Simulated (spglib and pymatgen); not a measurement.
## CdGeO$_{3}$: a form to analyse

Given:

```
CELL_PARAMETERS angstrom
      2.59720     1.49950     5.08564
     -2.59720     1.49950     5.08564
      0.00000    -2.99899     5.08564
ATOMIC_POSITIONS crystal
  Cd 0.63257 0.63257 0.63257
  Cd 0.36743 0.36743 0.36743
  Ge 0.84046 0.84046 0.84046
  Ge 0.15954 0.15954 0.15954
  O  0.03495 0.43968 0.81225
  O  0.96505 0.56032 0.18775
  O  0.81225 0.03495 0.43968
  O  0.18775 0.96505 0.56032
  O  0.43968 0.81225 0.03495
  O  0.56032 0.18775 0.96505
```

**Question.** Determine the space group and list the independent atoms.

**Answer.** Trigonal, point group -3, Pearson symbol hR10; the primitive cell holds 10 atoms. Sites, in one of the equivalent choices of origin:

Space group R-3, hexagonal axes (No. 148); a = b = 5.194 Å, c = 15.257 Å, α = β = 90.00°, γ = 120.00°

| atom | site | symmetry | x | y | z |
|---|---|---|---|---|---|
| Cd | 6c | 3. | 0.0000 | 0.0000 | 0.3674 |
| Ge | 6c | 3. | 0.0000 | 0.0000 | 0.1595 |
| O | 18f | 1 | 0.3226 | 0.0500 | 0.2377 |

Structure: Materials Project mp-8275, relaxed with DFT. Analysis: spglib and pymatgen, 0.01 Å.
